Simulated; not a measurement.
InAgTe2 (chalcopyrite, space group No. 122), r²SCAN in a plane-wave PAW code. The conduction-band minimum lies at Γ, with 1 equivalent valley. Second derivatives d²E/dk² of the lowest band at one valley (eV·Å²), along Cartesian directions:

```
direction  d²E/dk²
---------  -------
[100]        119.1
[010]        119.1
[001]        129.4
[110]        119.0
[101]        124.1
[011]        124.1
```

Q: Find the principal effective masses, the density-of-states mass and the conductivity mass.

A: Off-diagonal terms follow from H_xy = H[110] − (H_xx + H_yy)/2, and m*/mₑ = 7.620 eV·Å² over each eigenvalue: 0.059, 0.064, 0.064. One valley's DOS mass (m₁m₂m₃)^(1/3) = 0.062, conductivity mass 3/(Σ 1/mᵢ) = 0.062 mₑ.

Q: What effective density of states Nc follows at 300 K for parabolic valleys?

A: Nc = 2.509e19 × 1 × (0.062)^(3/2) ≈ 3.9e17 cm⁻³.

Space group I-42d (chalcopyrite). Symmetry was held in the r²SCAN relaxation. The run is not spin-polarised. Scalar-relativistic: spin–orbit coupling is off unless named, which matters more the heavier the elements.

Potentials: the later of the program's two PAW sets.

Edges and masses are those of Kohn–Sham bands, whose gap is no quasiparticle gap.
